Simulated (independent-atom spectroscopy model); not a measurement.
Model calculation of the refractive index n = 1 − δ + i β from Henke atomic scattering factors, independent atoms; the tables cover 30 eV to 30 keV.

The intended calculation: LiTbGe, density 6.46 g/cm³, photon energy 2984.3 eV.

Q: This was typed. What does the program do?

```yaml
formula: LiTbGe
density: 0.646   # g/cm3
photon_energy: 2984.3   # eV
```

A: It runs and returns δ = 1.208e-05, β = 2.546e-06. The density was typed ten times too small, and δ and β scale with it. The sound input gives δ = 1.208e-04 and β = 2.546e-05.
